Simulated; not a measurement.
BeS (zinc blende, F-43m) at seven volumes, the unnamed program at the r²SCAN level (PAW), scaled uniformly. One row is withheld.

```tsv
V (Å³/atom)	P (GPa)	gap on the k-mesh (eV)
13.126	10.97	3.36
13.559	6.78	3.44
13.992	3.15	3.52
14.425	0.00	3.59
14.857	-2.72	3.65
15.290	-5.09	3.71
15.723	?	?
```

Problem. Fit the shown pressures and predict the withheld one.

Solution. P = (3/2)B₀(x^(7/2) − x^(5/2))[1 + (3/4)(B′ − 4)(x − 1)] with x = (V₀/V)^(2/3). Least squares on the six rows gives V₀ = 14.425 Å³/atom, B₀ = 97.5 GPa, B′ = 3.73. At V = 15.723, x = 0.9442 and P = -7.15 GPa. The run itself gave -7.14 GPa.

Problem. Do the same for the gap.

Solution. A parabola in y = ln(V/V₀) gives E_g = 3.59 + (2.2)y + (-2)y² eV; at y = 0.0862 that is 3.76 eV. The run gave 3.76 eV.

Symmetry was held in the r²SCAN relaxation.

Potentials: the later of the program's two PAW sets.
